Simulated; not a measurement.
ZrGe2 in space group Cmcm (No. 63; Ge on 4c, Zr on 4c, Ge on 4c) is relaxed with plane-wave PAW PBE. What lattice parameters of the conventional cell result?

a = 3.846 Å, b = 15.131 Å, c = 3.809 Å.

Give the free coordinates with the occupied sites.

In one choice of origin and axes:

```csv
atom,site,symmetry,x,y,z
Ge,4c,m2m,0.0000,0.2503,0.7500
Zr,4c,m2m,0.0000,0.1047,0.2500
Ge,4c,m2m,0.0000,0.4405,0.2500
```

Is it a metal or does it have a gap at this level?

No gap at this level.

The workflow started from an entry of the Crystallography Open Database (COD). Whether it is the stable phase at ambient conditions was not checked. Symmetry was held in the PBE relaxation; its stability against distortions is not shown here. No spin polarisation was allowed. Spin–orbit coupling is left out wherever it is not named.

Potentials: the later of the program's two PAW sets.
